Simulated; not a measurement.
# From formation energies to a reaction energy: GaAs4

Theory: DFT PBE, scalar-relativistic, plane waves, PAW. Settings: cutoff 420 eV, Γ-centred meshes spaced at most about 0.3 Å⁻¹, and about 0.25 Å⁻¹ or finer for metals (2π included), Gaussian smearing. No spin polarisation.

The zero of energy is the elements' standard structures at the same level; no fitted shifts are applied.

These are static total energies at zero pressure. In GaAs4 P4/mmm an odd number of electrons in the primitive cell allows no gap without spin; a larger cell or a magnetic state could open one. The reference form of As is held partly by dispersion forces, which this level lacks.

A trial structure of GaAs4 (reached from: random cell; relaxed: space group P4/mmm (No. 123), a = 3.887 Å, c = 7.851 Å) has a formation energy of 0.224 eV/atom. It holds As–As pairs (shortest 2.54 Å). At its composition the lowest mixture among the elements and 2 reference phases computed alike (others may be missing) consists of these:

```
       phase   source  ΔE_f (eV/atom)
  As (solid)  element          -0.001
GaAs (F-43m)      COD          -0.352
```

The lowest database cell of As (-0.001) lies slightly below the reference, hence the non-zero entry.

Task: Write the balanced decomposition and find its energy per atom, per formula unit and per mole of formula units.

Result: Balancing Ga and As gives GaAs4 → 3 As + GaAs. The left side holds 5 atoms, and the products take 3/5 (As) and 2/5 (GaAs) of them. The mixture therefore lies at 3/5 × (-0.001) + 2/5 × (-0.352) = -0.141 eV/atom. The reaction energy is -0.141 − (0.224) = -0.365 eV/atom. Times 5 atoms that is -1.825 eV per GaAs4, and times 96.485 it is -176 kJ per mole of GaAs4. Decomposition is downhill, so the trial structure is unstable against this mixture.
